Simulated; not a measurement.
Rb₂O₂:
Space group Immm (No. 71); a = 4.2645 Å, b = 6.0632 Å, c = 7.1925 Å, α = 90.00°, β = 90.00°, γ = 90.00°

```
atom  site  symmetry       x       y       z
----  ----  --------  ------  ------  ------
Rb      4i       mm2  0.0000  0.0000  0.2594
O       4g       m2m  0.0000  0.3746  0.0000
```
(The calculation used a cell of 4 atoms; values per cell refer to that cell.)

Relaxed at zero pressure with DFT-PBE with PAW potentials.

The volume is raised by 9 % and shape and atoms relax at that volume. What pressure results, and how do the axes share the change?

-1.6 GPa; a 2.3 %, b 3.3 %, c 3.2 %; the energy rises by 12 meV/atom.

The gap sampled on the k-mesh is 1.77 eV before. And after?

1.57 eV.

Give the new structure.


Space group Immm (No. 71); a = 4.364 Å, b = 6.260 Å, c = 7.419 Å, α = β = γ = 90.00°

| atom | site | symmetry | x | y | z |
|---|---|---|---|---|---|
| Rb | 4i | mm2 | 0.0000 | 0.0000 | 0.2659 |
| O | 4g | m2m | 0.0000 | 0.3780 | 0.0000 |

The phase is kept; no other phase was compared at this pressure.

The workflow started from an entry of the Crystallography Open Database (COD). Its standing as an ambient phase is unchecked. The cell was relaxed with PBE under the symmetry of its start; its stability against distortions is not shown here. Scalar-relativistic: spin–orbit coupling is off unless named, which matters more the heavier the elements.

Potentials: the later of the program's two PAW sets.
